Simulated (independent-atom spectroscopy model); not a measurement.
# Ion backscattering of Cs₂AlTlCl₆

Material: Cs₂AlTlCl₆, density 3.626 g/cm³ (from a DFT-relaxed cell). Calculated for a thin film: kinematic factor at the mean atomic weight, Rutherford cross section in the laboratory frame with L'Ecuyer screening, area = atoms × cross section. Energy loss, isotope splitting and nuclear resonances are left out, resolution is ideal, and atoms about as light as the ion give no peak.

Input settings:

```yaml
task: "rbs"
elements: ["Cs", "Al", "Tl", "Cl"]
counts: [2, 1, 1, 6]
density: 3.626   # g/cm^3
ion: "H"
ion_energy: 0.2   # MeV
scattering_angle: 170   # deg
```

Conditions: 0.2 MeV ¹H ions, scattering angle 170°.

```csv
energy (keV),assignment,relative intensity,kinematic factor,cross section (b/sr)
172.4,Al,2.8,0.8622,5.50
178.7,Cl,28.6,0.8933,9.39
194.1,Cs,95.7,0.9704,94.4
196.1,Tl,100.0,0.9806,197
```

Task: How do the shares of the listed intensity compare with the atomic fractions?

Result: Tl: 44.0 % of the intensity, 10.0 % of the atoms; Cs: 42.1 % of the intensity, 20.0 % of the atoms; Cl: 12.6 % of the intensity, 60.0 % of the atoms; Al: 1.2 % of the intensity, 10.0 % of the atoms. The Rutherford cross section grows roughly as Z².
